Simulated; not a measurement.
BaO$_{2}$:
Space group I4/mmm (No. 139); a = b = 3.8037 Å, c = 6.8613 Å, α = β = γ = 90.00°

```tsv
atom	site	symmetry	x	y	z
Ba	2a	4/mmm	0.0000	0.0000	0.0000
O	4e	4mm	0.0000	0.0000	0.3937
```
(The calculation used a cell of 3 atoms; values per cell refer to that cell.)

Relaxed at zero pressure with DFT-HSE06 with PAW potentials.

Task: The volume is raised by 9 % and shape and atoms relax at that volume. What pressure results, and how do the axes share the change?

Result: -4.8 GPa; a 2.0 %, b 2.0 %, c 4.9 %; the energy rises by 25 meV/atom.

Task: The gap sampled on the k-mesh is 3.72 eV before. And after?

Result: 3.76 eV.

Task: Give the new structure.

Result: 
Space group I4/mmm (No. 139); a = 3.8781 Å, b = 3.8781 Å, c = 7.1943 Å, α = 90.00°, β = 90.00°, γ = 90.00°

```
atom  site  symmetry       x       y       z
----  ----  --------  ------  ------  ------
Ba      2a     4/mmm  0.0000  0.0000  0.0000
O       4e       4mm  0.0000  0.0000  0.3979
```

The phase is kept; no other phase was compared at this pressure.

The workflow started from a Materials Project entry (that database holds measured and hypothetical structures alike); the Crystallography Open Database files this formula in space group No. 139, but the cells were not matched. Its standing as an ambient phase is unchecked. Symmetry was held in the HSE06 relaxation; whether a distortion lowers the energy is not shown. Spin–orbit coupling is left out wherever it is not named.

Potentials: the later of the program's two PAW sets.
